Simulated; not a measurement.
A starting guess for AlV2C:

```xyz
8
Lattice="2.8648 0.0000 0.0000 -1.4324 2.4810 0.0000 0.0000 0.0000 12.8413" Properties=species:S:1:pos:R:3 pbc="T T T"
Al     0.0000     1.6540     9.6310
Al     1.4324     0.8270     3.2103
V      0.0000     1.6540     1.1044
V      1.4324     0.8270     7.5250
V      1.4324     0.8270    11.7370
V      0.0000     1.6540     5.3163
C      0.0000     0.0000     0.0000
C      0.0000     0.0000     6.4207
```
Starting moments (μB, in the order of the atoms Al Al V V V V C C): 0.0 0.0 2.0 2.0 2.0 2.0 0.0 0.0.

Task: What pressure and largest force component does plane-wave PAW PBE find here?

Result: 10.6 GPa and 0.25 eV/Å.

Task: Cell and atoms are relaxed under the start's symmetry. What changes?

Result: The volume grows by 5.2 % and the energy changes by -18 meV/atom; space group P6_3/mmc. Structure at the end of this first relaxation, on a coarse k-mesh:
```xyz
8
Lattice="2.9064 0.0000 0.0000 -1.4532 2.5170 0.0000 0.0000 0.0000 13.1246" Properties=species:S:1:pos:R:3 pbc="T T T"
Al     0.0000     1.6780     9.8435
Al     1.4532     0.8390     3.2812
V      0.0000     1.6780     1.1168
V      1.4532     0.8390     7.6791
V      1.4532     0.8390    12.0078
V      0.0000     1.6780     5.4455
C      0.0000     0.0000     0.0000
C      0.0000     0.0000     6.5623
```

The cell was relaxed with PBE under the symmetry of its start. The workflow began spin-polarised and lost its moments.

Potentials: the later of the program's two PAW sets.
